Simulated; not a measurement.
BaTe (rock salt, Fm-3m) under volume change, DFT-HSE06 with PAW potentials, scaled uniformly.

```tsv
V (Å³/atom)	E − E(relaxed) (meV/atom)	P (GPa)
39.780	39.3	3.49
41.091	16.5	2.13
42.403	3.9	0.98
43.714	0.0	-0.01
45.025	___	___
46.337	___	___
47.648	28.7	-2.16
```

### Question
Some entries are withheld; supply them.

### Answer

- 46.337, E − E(relaxed) (meV/atom): 13.5
- 46.337, P (GPa): -1.55
- 45.025, E − E(relaxed) (meV/atom): 3.6
- 45.025, P (GPa): -0.84

### Question
What does a third-order Birch–Murnaghan fit give for V₀, B₀ and B′?

### Answer
V₀ = 43.71 Å³/atom, B₀ = 30.2 GPa, B′ = 4.4.

Symmetry was held in the HSE06 relaxation. Scalar-relativistic: spin–orbit coupling is off unless named, which matters more the heavier the elements.

Potentials: the later of the program's two PAW sets.
